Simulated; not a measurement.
Method: PBEsol, scalar-relativistic; no spin polarisation; PAW, 600 eV, 8×8×8 k-mesh, Gaussian smearing of 0.05 eV; PAW files: the program's generated set soft_2.

The calculation on XAs, where X is one element, gave:

```
Space group                                           : P-6m2 (No. 187)
Conventional cell                                     : a = 4.325 Å, b = 4.325 Å, c = 3.962 Å, α = 90.00°, β = 90.00°, γ = 120.00°
Volume                                                : 32.09 Å³/atom
Band gap                                              : zero (semimetal)
Density of states at the Fermi level                  : about 0.0001 states/(eV·atom) (so small a value isn't resolved on this mesh)
f electrons (orthogonalised atomic orbitals)          : X 0.45
Formation energy from the elements (0 K, uncorrected) : -1.20 eV/atom
Bulk modulus (Birch–Murnaghan)                        : 58 GPa
Pressure derivative B0′                               : 3.8
```

Sites: X on 1a, As on 1f.

**Question.** Which element is X?
A. Pa
B. Fr
C. Ac
D. Th

**Answer.** C. X is Ac, so the compound is AcAs.

The start was a prototype's sites filled with these elements, not a measured cell.

For elements this heavy, spin–orbit coupling would shift levels and gaps; it isn't included here.

Wall time of the runs with 2 atoms in the input, where recorded: PBEsol single point, 6.9 s; PBEsol fixed-volume relaxation (4 runs), 7.4 to 12 s each. They ran on 4 threads (processor not recorded). This isn't a like-for-like benchmark. The program was a development build.
